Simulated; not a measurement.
## CdSn₂O: computed property card

CdSn2O:
```
CELL_PARAMETERS angstrom
      1.95565     1.12910     7.25716
     -1.95565     1.12910     7.25716
      0.00000    -2.25820     7.25716
ATOMIC_POSITIONS crystal
  Cd 0.97039 0.97039 0.97039
  O  0.86571 0.86571 0.86571
  Sn 0.52526 0.52526 0.52526
  Sn 0.38861 0.38861 0.38861
```

Space group R3m (No. 160); conventional cell a = 3.9113 Å, b = 3.9113 Å, c = 21.7715 Å, α = 90.00°, β = 90.00°, γ = 120.00°.

Method: r²SCAN (plane waves, PAW). Geometry: relaxed at this level of theory. Other levels are named where they apply.

Cell and energy:

| Quantity | Result |
|---|---|
| Volume per atom | 24.04 Å³ |
| Density | 6.32 g/cm³ |
| Formation energy from the elements (no fitted shifts) | -0.27 eV/atom |

Electronic structure:

| Property | Result |
|---|---|
| Electronic character | metallic (no gap) |
| Density of states at the Fermi level | 0.45 states/eV per atom (mean over ±0.08 eV) |

Charges:

| Quantity | Result |
|---|---|
| Bader charges | Cd +0.31, O -1.27, Sn -0.08 to +1.03 e |

The start of the workflow was typed in or built on a structure type; neither database checked (COD, Materials Project) lists it. Its standing as an ambient phase is unchecked. The cell was relaxed with r²SCAN under the symmetry of its start; its stability against distortions is not shown here. The volume moved by 23 % from the start of the relaxation. The references are the lowest solids computed at this level, not always the standard phases (solids in place of the gases). Spin–orbit coupling is left out wherever it is not named.

Potentials: the earlier of the program's two PAW sets. The files were generated under PBE; for other functionals the program regenerates the frozen cores, and for LDA and PBEsol the local potential too.
